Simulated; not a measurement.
GdZr (P-6m2), DFT, LDA, PAW with the program's default frozen-core files, scalar-relativistic.

Command: `dft run input.yaml --threads 2 --pin off --max-ram 4096MiB --backend cpu --events-out ev --progress --plain --runs-dir out`

```yaml
crystal:
  lattice:
    - [3.3939075271, 0.0, 0.0]
    - [-1.6969537635, 2.9392101365, 0.0]
    - [0.0, 0.0, 5.446174]
  atoms:
    - { symbol: Gd, position: [0.6666666667, 0.3333333333, 0.5], spin: 7.1 }
    - { symbol: Zr, position: [0.3333333333, 0.6666666667, 0.0] }
magnetization:
  spin_polarized: true
kpoints:
  mp_grid: { grid: [10, 10, 6] }
scf:
  occupations: { method: tetrahedron }
hamiltonian:
  xc: lda
  pseudopotentials: { kind: paw }
output:
  forces: true
  stress: true
  eigenvalues: true
  eigenstates:
    nscf_kmesh: { grid: [10, 10, 6] }
    top_band: c41
    magnetocrystalline_anisotropy: {}
```

Question: How does this run end?

Answer: The input was rejected before any iteration. The force-theorem output refuses tetrahedron occupations.
```
Error: output.eigenstates.magnetocrystalline_anisotropy with scf.occupations.method: tetrahedron|tetrahedron_uncorrected — the magnetisation that the coupling raises across the run's is a sum over pairs of states by fillings that are a function of the level alone, which those of the tetrahedra are not; fill the bands by a smearing, or drop magnetocrystalline_anisotropy
```

Cost: the run behind this (2 atoms in its input) lasted 0.02 s of wall time on 2 threads of Arm Neoverse V1. The host was shared, and the program was a development build.
